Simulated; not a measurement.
## Two states of CoP

```yaml
crystal:
  lattice:
    - [4.85533, 2.42767, 2.42767]
    - [2.42767, 4.85533, 2.42767]
    - [2.42767, 2.42767, 4.85533]
  atoms:
    - { symbol: Co, position: [0.00000, 0.00000, 0.00000] }
    - { symbol: Co, position: [0.50000, 0.50000, 0.50000] }
    - { symbol: P, position: [0.25000, 0.25000, 0.25000] }
    - { symbol: P, position: [0.75000, 0.75000, 0.75000] }
```

Level: PBEsol, with U_eff = 4.81 eV on Co d (all-electron-ortho-atomic projectors); 420 eV; 6×6×6 Γ-centred mesh; fermi-dirac occupations (width 0.1 eV); the program, fixed geometry.

State A: Co1 down, Co2 down (collinear spin). State B: Co1 up, Co2 down (collinear spin).

Q: Compare the two self-consistent states.

A: State A is lower by 53.1 meV an atom at zero smearing; in free energy at this smearing B lies +51.0 meV an atom from A.

```csv
state,free energy (meV/atom),largest moment in a small sphere (μB),net moment (μB/cell),gap on mesh (eV),pressure (GPa),largest force (eV/Å)
A,0.0,1.84,3.50,metal,-3.3,0.08
B,51.0,1.73,0.00,metal,-3.5,0.33
```

Origin: a known structure type with other elements, at an estimated volume, so it need not be a known compound. Caveats: the state breaks the symmetry of the cell; the k mesh is coarse if the cell is a metal.

Of two timed runs behind this (inputs of 4 atoms), the shorter took 2.7 min of wall time and the longer 3.5 min, on one thread (processor not recorded). The program was a development build.
